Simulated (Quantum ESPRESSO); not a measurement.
```
CELL_PARAMETERS angstrom
      4.16635     0.00000     0.00000
     -2.08317     3.60816     0.00000
      0.00000     0.00000    14.60000
ATOMIC_POSITIONS crystal
  Sb 0.33333 0.66667 0.05723
  Bi 0.00000 0.00000 0.94277
```

The layer was cut from Materials Project entry mp-1227290 and relaxed with PBEsol in a cell 14.6 Å high, with the Coulomb interaction truncated along z.

What does norm-conserving PBEsol (Quantum ESPRESSO, 80 Ry, scalar-relativistic) give for the electronic structure near the Fermi level?

The PBEsol gap is direct, 1.01 eV at Γ. Another conduction extremum on the path lies within 0.02 eV, too close to call. Spin-orbit coupling is left out; with 6p states at a band edge it can lower the gap by many tenths of an eV, most of a small gap.

This is a model layer cut from the bulk structure; whether it is stable on its own was not checked.
